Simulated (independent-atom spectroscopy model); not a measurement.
Model calculation of the angle-resolved photoelectron peak ratio of a uniform film on a substrate, with effective attenuation lengths from TPP-2M inelastic mean free paths (nominal band gaps) corrected for elastic scattering by the single-scattering albedo, Dirac-Hartree-Slater cross sections, magic-angle geometry in the dipole approximation. Angles are from the surface normal. Film ZrO₂ (5.23 g/cm³) on Si (2.33 g/cm³), photon energy 9251.7 eV, peaks Zr 2s (film) and Si 1s (substrate).

Attenuation lengths: 8.85 nm for the film peak in the film, 9.65 nm for the substrate peak in the film and 12.1 nm in the substrate.

Q: The model is R = R∞·[1 − exp(−d/(L_f cos θ))]/exp(−d/(L_s cos θ)), with L_f and L_s the lengths of the film and substrate peaks in the film, and R∞ = 0.9333 the ratio of the two bulk signals. How thick is the film?

```
emission angle (°)  film/substrate ratio
                 0                 0.134
                10                 0.136
                20                 0.143
                30                 0.156
                40                 0.178
                45                 0.194
                50                 0.215
                55                 0.244
```

A: d = 1.2 nm. At normal emission 1 − exp(−d/L_f) = 0.127 and exp(−d/L_s) = 0.883, which gives R ≈ 0.134.
